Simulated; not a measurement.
GdTl$_{3}$:
```yaml
crystal:
  lattice:
    - [0.00000, 4.75017, 4.75017]
    - [4.75017, 0.00000, 4.75017]
    - [4.75017, 4.75017, 0.00000]
  atoms:
    - { symbol: Gd, position: [0.00000, 0.00000, 0.00000] }
    - { symbol: Tl, position: [0.50000, 0.00000, 0.00000] }
    - { symbol: Tl, position: [0.00000, 0.50000, 0.00000] }
    - { symbol: Tl, position: [0.00000, 0.00000, 0.50000] }
    - { symbol: Gd, position: [0.50000, 0.50000, 0.50000] }
    - { symbol: Tl, position: [0.00000, 0.50000, 0.50000] }
    - { symbol: Tl, position: [0.50000, 0.00000, 0.50000] }
    - { symbol: Tl, position: [0.50000, 0.50000, 0.00000] }
```
The run is spin-polarised; directions of the spins, atom by atom: ↑ 0 0 0 ↓ 0 0 0.

Relaxed with r²SCAN.

Problem. Give the Bader charges and basin volumes of the independent atoms, r²SCAN in a plane-wave PAW code.

Solution. 

```
atom  Bader charge (e)  Bader volume (Å³)
----  ----------------  -----------------
Gd1              +1.43               20.2
Tl2              -0.48               29.0
```

Space group Pm-3m (Cu3Au type). The first step of the workflow began from a Materials Project structure, measured or hypothetical; the Crystallography Open Database files this formula in space group No. 221, but the cells were not matched. Its standing as an ambient phase is unchecked. The r²SCAN relaxation kept the symmetry of its start, as lowered by the spin order; whether a distortion lowers the energy is not shown. Magnetic state: antiferromagnetic, chosen from 4 collinear starts compared on coarse meshes (ties went to the first, and starts can fall back to one state), not a proven ground state. The 4f shell is in the valence, and the state reached may lie above the lowest one. Other orbital occupations within this spin state were not tried. No Hubbard U is applied. Scalar-relativistic: spin–orbit coupling is off unless named, which matters more the heavier the elements.

Potentials: the later of the program's two PAW sets.
